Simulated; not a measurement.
CdSe:
```
CELL_PARAMETERS angstrom
      2.01016     1.16057     3.28263
     -2.01016     1.16057     3.28263
      0.00000    -2.32113     3.28263
ATOMIC_POSITIONS crystal
  Cd 0.24996 0.24996 0.24996
  Se 0.75004 0.75004 0.75004
```

Relaxed with r²SCAN. Special points in fractions of this cell's reciprocal vectors: Γ (0.000, 0.000, 0.000); T (0.500, 0.500, 0.500); H2 (0.750, 0.250, 0.500); H0 (0.500, -0.250, 0.250); L (0.500, 0.000, 0.000); S0 (0.375, -0.375, 0.000); S2 (0.625, 0.000, 0.375); F (0.500, 0.000, 0.500).

List the band energies nearest the Fermi level at these points for r²SCAN in a plane-wave PAW code.

In eV from the Fermi level; about four levels below and three above (degenerate sets whole), none deeper than 8.9 eV; … stands for higher levels left out; points with the same levels are listed once.

| k | below | above |
|---|---|---|
| Γ | -8.30 -8.30 -8.30 -0.71 -0.71 -0.71 | 0.81 … |
| T | -8.16 -8.16 -5.14 -0.09 -0.09 | 3.53 5.78 5.78 |
| H2 | -7.69 -3.35 -3.35 -3.07 | 3.36 6.53 … |
| S0 | -7.76 -3.79 -3.72 -1.51 | 1.91 6.74 8.89 |
| F | -4.35 -2.22 -2.22 -0.02 | 5.82 10.70 … |

Space group Fm-3m (rock salt). This is a known high-pressure phase of the composition, computed here at zero pressure and temperature. The cell was relaxed with r²SCAN under the symmetry of its start; of distortions, only those at the zone centre were tested. Point labels and valley counts follow the cell and symmetry of the run, lower than the named group. The Fermi level of a semimetal is unsure by some 0.05 eV on such meshes. Spin–orbit coupling is left out wherever it is not named.

Potentials: the later of the program's two PAW sets.
